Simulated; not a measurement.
WO3 (ReO3 type, Pm-3m), a = 3.8262 Å, b = 3.8262 Å, c = 3.8262 Å, α = 90.00°, β = 90.00°, γ = 90.00°.

Relaxed with PBE. 

Problem. HSE06 on this cell (PAW) gives a gap of 1.65 eV. What does PBE give?

Solution. 0.63 eV.

Cost on shared cores: the PBE run (SCF on a 7×7×7 mesh, then bands and DOS) around 13 core-seconds (rough), the HSE06 run (SCF on 5×5×5, then a few points) very roughly 60 core-seconds; the tasks are unlike.

A made-up cell: these elements were put on the sites of a structure type; the Crystallography Open Database copy checked does not list it. COD files the formula under space group No. 2, 14, 62, 129, 130, 191, so this cell is another polymorph or a model. Whether it is the stable phase at ambient conditions was not checked. The PBE relaxation kept the symmetry of its start. At this level the phase is dynamically unstable (imaginary phonons). The run is not spin-polarised. No Hubbard U is applied. Scalar-relativistic: spin–orbit coupling is off unless named, which matters more the heavier the elements.

Potentials: the later of the program's two PAW sets.

The program is a plane-wave DFT code.
